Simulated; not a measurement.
**Polymorphs and borrowed structures of Rb3InBr6**

Rb3InBr6 was placed in 7 structures, taken from a database of computed structures, borrowed from other compounds or built from prototypes, and relaxed with PBEsol and then r2SCAN+rVV10 in a PAW code, symmetry kept. Energies are static, from a final single point; gaps are the least over its mesh and special points. Computed values for non-magnetic cells; some structures come from databases, others from prototypes and may be hypothetical.

```
                         start  ends in  volume (Å³/atom)  energy, r2SCAN+rVV10 (meV/atom)  gap, r2SCAN+rVV10 (eV)  shaken (PBEsol)
       Na3GdBr6 type (No. 146)      R-3             37.61                                0                    3.40       not tested
         Li3ErBr6 type (No. 5)       C2             41.56                               43                    3.34       not tested
         Cs3YF6 type (No. 139)   I4/mmm             43.24                              106                    2.63       not tested
           K3RuF6 type (No. 2)     R-3m             38.46                               40                    2.98       not tested
database cell Fm-3m (10 atoms)    Fm-3m             39.08                               48                    3.27       not tested
        Na3AlF6 type (No. 148)      R-3             37.62                                0                    3.40       not tested
          Sm3AuO6 type (No. 2)      P-1             35.57                               42                    1.68       not tested
```
Energies count from the lowest cell; the last column tells what a randomly displaced small cell does when relaxed without symmetry, which tests only the distortions that fit it.

Of the symmetric cells the lowest is the one started from Na3AlF6 type (No. 148), which ends in R-3 (No. 148), 40 meV an atom below the next (K3RuF6 type (No. 2)). Other structures, not tried here, could lie lower.

The start from Na3GdBr6 type (No. 146) relaxes into the same structure as Na3AlF6 type (No. 148).

The cells in order of energy (the first three):
- Na3AlF6 type (No. 148): R-3, 37.62 Å³ an atom. Rb has 6 Br at 3.29 Å; Rb has 6 Br at 3.43–3.59 Å; In has 6 Br at 2.69 Å; Br has 1 In at 2.69 Å and 3 Rb at 3.29–3.59 Å.
- K3RuF6 type (No. 2): R-3m, 38.46 Å³ an atom. Around Rb lie 6 Br at 3.31–3.49 Å; around In lie 6 Br at 2.71 Å; around Br lie 1 In at 2.71 Å and 3 Rb at 3.31–3.49 Å.
- Sm3AuO6 type (No. 2): P-1, 35.57 Å³ an atom. Rb has 7 Br at 3.29–3.60 Å; Rb has 8 Br at 3.32–3.78 Å; In has 6 Br at 2.58–2.81 Å; Br has 1 In at 2.58 Å and 3 Rb at 3.53–3.59 Å; Br has 5 Rb at 3.29–3.35 Å; Br has 2 In at 2.81 Å and 3 Rb at 3.60–3.78 Å.

The lowest symmetric cell:
```
Rb In Br
1.0
     4.20027    2.42503    6.15523
    -4.20027    2.42503    6.15523
     0.00000   -4.85005    6.15523
Rb In Br
3 1 6
Direct
  0.00000 0.00000 0.00000
  0.73701 0.73701 0.73701
  0.26299 0.26299 0.26299
  0.50000 0.50000 0.50000
  0.69858 0.18063 0.37080
  0.62920 0.30142 0.81937
  0.81937 0.62920 0.30142
  0.18063 0.37080 0.69858
  0.37080 0.69858 0.18063
  0.30142 0.81937 0.62920
```

No spin-orbit coupling is included; it can move band edges with weight on the heavy atoms by tenths of an eV.

For some runs the program warns that the potential is rough where the density is thin, which bears on the empty states there.

Wall-clock times with 10 atoms in the input: r2SCAN+rVV10 single point (7 runs), 18 to 95 s each; PBEsol relaxation (7 runs), 17 s to 4.4 min each; r2SCAN+rVV10 relaxation (7 runs), 46 s to 6.8 min each. They ran on 4 threads of Arm Neoverse V1 or Arm Neoverse V2. Launch command: `dft run input.yaml --threads 4 --pin off --max-ram 4608MiB --backend cpu --events-out ev --progress --plain --runs-dir out`. The times give a sense of scale, and aren't a controlled comparison. The hosts were shared, so the times are rough. The program was a development build.
